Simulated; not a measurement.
## Computed properties of CsGeI3

CsGeI3:
```
CsGeI3
1.0
    4.12292     2.38037     3.39397
   -4.12292     2.38037     3.39397
    0.00000    -4.76074     3.39397
I Cs Ge
3 1 1
Direct
  0.50819   0.00920   0.50819
  0.50819   0.50819   0.00920
  0.00920   0.50819   0.50819
  0.00964   0.00964   0.00964
  0.52680   0.52680   0.52680
```

Space group R3m (No. 160); conventional cell a = b = 8.2458 Å, c = 10.1819 Å, α = β = 90.00°, γ = 120.00°.

Method: the unnamed program at the PBEsol level (PAW). Geometry: relaxed at this level of theory. Other levels are named where they apply.

**Cell and energy**

- Volume per atom: 39.97 Å³
- Density: 4.87 g/cm³
- Formation energy from the elements (no fitted shifts): -845 meV/atom

**Electronic structure**

- Band gap: 0.40 eV (smallest direct gap 0.41 eV)
- Valence-band maximum: at T
- Conduction-band minimum: on the H0–L line, 2 % of the way from H0 (k = 0.482, -0.499, -0.484 in fractions of the reciprocal vectors) (6 equivalent valleys)
- Electron effective mass: 0.085, 0.12, 5.0 mₑ (principal values)
- Hole effective mass: 0.041, 0.057, 0.057 mₑ (principal values)
- HSE06 gap on the PBEsol cell: 0.66 eV
- Gap with spin–orbit coupling: 0.20 eV

**Mechanics**

* **Bulk modulus (Birch–Murnaghan fit)**: 16.0 GPa
* **Pressure derivative B′**: 9.4
* **Elastic constants (relaxed ions, GPa)**: C11 = 32.4, C12 = 10.1, C13 = 9.3, C14 = 1.9, C33 = 20.8, C44 = 7.9
* **Mechanical stability**: stable (all eigenvalues of C positive)
* **Hill bulk and shear moduli**: 15.5 and 8.9 GPa
* **Young's modulus**: 22.4 GPa
* **Poisson's ratio**: 0.26
* **Debye temperature from the elastic constants**: 131 K
* **Piezoelectric stress constants (proper, relaxed ions, C/m²)**: e15 = e24 = 2.06, e16 = e21 = 0.76, e22 = -0.76, e31 = e32 = 0.85, e33 = 1.99

**Dielectric response**

- Electronic dielectric constant ε∞ (DFPT) = 10.4 (xx = yy), 10.6 (zz)
- Born charges (a third of the trace) = I -2.40, Cs +1.37, Ge +5.81 e

The workflow started from an entry of the Crystallography Open Database (COD, 293 K). Its standing as an ambient phase is unchecked. The PBEsol relaxation kept the symmetry of its start; whether a distortion lowers the energy is not shown. Signs of piezoelectric constants follow the polarity of the cell as given. The references are the lowest solids computed at this level, not always the standard phases. Spin–orbit coupling is left out wherever it is not named.

Potentials: the later of the program's two PAW sets.
